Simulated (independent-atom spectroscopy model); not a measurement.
X-ray reflectivity of Fe / Al₂O₃

Model calculation of the specular X-ray reflectivity by Parratt recursion with Névot-Croce roughness and Henke factors; no beam divergence or background; θ is the grazing angle of incidence, not 2θ. Photon energy 8047.8 eV; layers from the top.

```tsv
layer	density (g/cm³)	thickness (nm)	roughness of its top (nm)
Fe	6.74	21.2	0.46
Al₂O₃	3.95	substrate	0.54
```

```tsv
θ (°)	log₁₀ R
0.1	-0.03
0.15	-0.05
0.2	-0.08
0.25	-0.11
0.3	-0.18
0.35	-0.36
0.4	-0.97
0.45	-1.20
0.5	-1.44
0.55	-2.01
0.6	-1.91
0.65	-1.99
0.7	-2.47
0.75	-2.62
0.8	-2.44
0.85	-2.63
0.9	-3.12
0.95	-3.04
1	-2.91
1.05	-3.14
1.1	-3.60
1.15	-3.44
1.2	-3.32
1.25	-3.56
1.3	-3.99
1.35	-3.82
1.4	-3.70
1.45	-3.92
1.5	-4.34
1.55	-4.19
1.6	-4.06
1.65	-4.26
1.7	-4.66
1.75	-4.55
1.8	-4.40
1.85	-4.57
1.9	-4.96
1.95	-4.91
2	-4.75
2.05	-4.88
```

The reflectivity stays below one half from 0.35° on. Away from its ends the grid shows 8 minima deeper than 0.02 in log₁₀ R, and log₁₀ R is -4.9 at 2.05°.
